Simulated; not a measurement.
Si$_{2}$N$_{2}$O:
```
CELL_PARAMETERS angstrom
      4.46070    -2.75865     0.00000
      4.46070     2.75865     0.00000
      0.00000     0.00000     4.86515
ATOMIC_POSITIONS crystal
  Si 0.02568 0.32748 0.27106
  Si 0.97432 0.67252 0.77106
  Si 0.67252 0.97432 0.27106
  Si 0.32748 0.02568 0.77106
  N  0.09414 0.34221 0.61622
  N  0.90586 0.65779 0.11622
  N  0.65779 0.90586 0.61622
  N  0.34221 0.09414 0.11622
  O  0.78792 0.21208 0.21818
  O  0.21208 0.78792 0.71818
```

Relaxed with PBEsol. Special points in fractions of this cell's reciprocal vectors: Γ (0.000, 0.000, 0.000); Y (0.500, 0.500, 0.000); F0 (0.346, 0.654, 0.000); Δ0 (-0.346, 0.346, 0.000); Z (0.000, 0.000, 0.500); B0 (-0.346, 0.346, 0.500); G0 (0.346, 0.654, 0.500); T (0.500, 0.500, 0.500); S (0.000, 0.500, 0.000); R (0.000, 0.500, 0.500).

Task: List the band energies nearest the valence-band maximum at these points for PBEsol in a plane-wave PAW code.

Result: In eV from the valence-band maximum; about four levels below and three above (degenerate sets whole), none deeper than 8.9 eV; points with the same levels are listed once.

```csv
k,below,above
Γ,-1.70 -1.05 -0.86 0.00,4.94 6.34 6.40
Y,-2.20 -0.98 -0.47 -0.24,6.25 6.56 6.96
F0,-2.10 -1.09 -0.70 -0.53,6.45 6.79 7.12
Z,-1.45 -1.45 -0.23 -0.23,5.72 5.72 6.29 6.29
B0,-1.31 -1.31 -1.03 -1.03,6.52 6.52 6.97 6.97
T,-1.59 -1.59 -0.63 -0.63,5.97 5.97 6.89 6.89
S,-1.84 -1.30 -0.72 -0.42,6.76 6.77 6.90
R,-1.47 -1.47 -0.69 -0.69,6.76 6.76 6.87 6.87
```

Space group Cmc2_1. The workflow started from a Materials Project entry (that database holds measured and hypothetical structures alike); the Crystallography Open Database files this formula in space group No. 36, but the cells were not matched. Whether it is the stable phase at ambient conditions was not checked. Symmetry was held in the PBEsol relaxation; its stability against distortions is not shown here.

Potentials: the later of the program's two PAW sets.
